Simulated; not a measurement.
Li$_{2}$O$_{2}$ in space group P6_3/mmc (No. 194; Li on 2a, Li on 2c, O on 4f) under volume change, DFT-PBEsol with PAW potentials, shape and atoms relaxed at each volume.

```tsv
V (Å³/atom)	E − E(relaxed) (meV/atom)	P (GPa)	gap on the k-mesh (eV)
7.267	18.3	8.84	2.33
7.507	7.7	5.42	2.29
7.746	1.8	2.50	2.24
7.986	0.0	0.02	2.20
8.225	1.6	-2.11	2.16
8.465	6.1	-3.91	2.12
8.705	13.2	-5.45	2.08
```

**Question.** What does a third-order Birch–Murnaghan fit give for V₀, B₀ and B′?

**Answer.** V₀ = 7.99 Å³/atom, B₀ = 76.3 GPa, B′ = 4.3.

**Question.** How does the gap respond to pressure near equilibrium?

**Answer.** dE_g/d ln V ≈ -1.4 eV, so dE_g/dP = −(dE_g/d ln V)/B₀ ≈ 19 meV/GPa (for the gap sampled on this mesh).

The workflow started from a Materials Project entry (that database holds measured and hypothetical structures alike); the Crystallography Open Database files this formula in space group No. 194, but the cells were not matched. Its standing as an ambient phase is unchecked. The cell was relaxed with PBEsol under the symmetry of its start; its stability against distortions is not shown here.

Potentials: the later of the program's two PAW sets.
